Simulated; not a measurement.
Put GaSb5 in F-43m (No. 216): Ga on 4a; Sb on 16e and 4c. A trial structure of GaSb5 was built thus: species swapped into a database cell of LuCu5, with Ga on the Lu sites and Sb on the Cu sites.

Theory: DFT PBE, scalar-relativistic, plane waves, PAW. Cutoff 420 eV, Γ-centred mesh, Gaussian smearing, no spin polarisation.

Energies over the elements count from the elements' standard structures at the same level, with no fitted energy shifts.

**Question.** Predict the relaxed structure.

**Answer.**

Space group F-43m (No. 216). a = 8.859 Å, b = 8.859 Å, c = 8.859 Å, α = 90.00°, β = 90.00°, γ = 90.00°
```json
{"atom": "Ga", "site": "4a", "symmetry": "-43m", "x": "0.0000", "y": "0.0000", "z": "0.0000"}
{"atom": "Sb", "site": "16e", "symmetry": ".3m", "x": "0.6252", "y": "0.1252", "z": "0.1252"}
{"atom": "Sb", "site": "4c", "symmetry": "-43m", "x": "0.2500", "y": "0.2500", "z": "0.2500"}
```

Another local minimum with the same sites may exist.

**Question.** Where does its energy lie, and is it a metal?

**Answer.** The formation energy is +0.35 eV/atom and the gap on the 8×8×8 mesh of the 6-atom cell is 0 eV (a metal). The separate elements lie lower, so it is unstable against them.

The last run used Gaussian smearing of 0.10 eV. Spin–orbit coupling, which can matter for Sb, is left out. Symmetry constrained the relaxation, so the result can be a saddle point. Another cell of GaSb5 relaxed alike, in P-6m2, lies 117 meV/atom lower, so this cell isn't the stable form at this level.

Wall time of the runs with 6 atoms in the input, where recorded: PBE single point, 3.3 s; PBE cell relaxation (3 runs), 14 s to 3.9 min each. They ran on one thread of Intel Xeon 6975P-C (Granite Rapids). Launch command: `dft run input.yaml --threads 1 --pin off --max-ram 2560MiB --backend cpu --events-out ev --progress --plain --runs-dir out`. This isn't a like-for-like benchmark. The hosts were shared, and the program was a development build.
